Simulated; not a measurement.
NaAg₂ (cubic Laves (MgCu2 type), space group No. 227), the unnamed program at the PBE level (PAW), all energies at zero smearing, with the estimated change up to a 700 eV cutoff added, with one set of potentials and settings (totals compare only within such a set). Cell of 6 atoms (2 Na, 4 Ag): -33335.664 eV.

```
element                reference phase  E (eV/atom)
-------  -----------------------------  -----------
Na       P6_3/mmc, 2 atoms in the cell   -1486.4171
Ag           R-3m, 3 atoms in the cell   -7590.5531
```

Formation energy per atom, worked out: (-33335.664 − 2×(-1486.4171) − 4×(-7590.5531))/6 = -0.103 eV/atom (-10 kJ per mol of atoms), at 0 K, without zero-point energy or fitted corrections.

Space group Fd-3m (cubic Laves (MgCu2 type)). The workflow started from a Materials Project entry (that database holds measured and hypothetical structures alike); the Crystallography Open Database files this formula in space group No. 227, but the cells were not matched. Whether it is the stable phase at ambient conditions was not checked. The cell was relaxed with PBE under the symmetry of its start; whether a distortion lowers the energy is not shown. No spin polarisation was allowed. The references are the lowest solids computed at this level, not always the standard phases.

Potentials: the later of the program's two PAW sets.
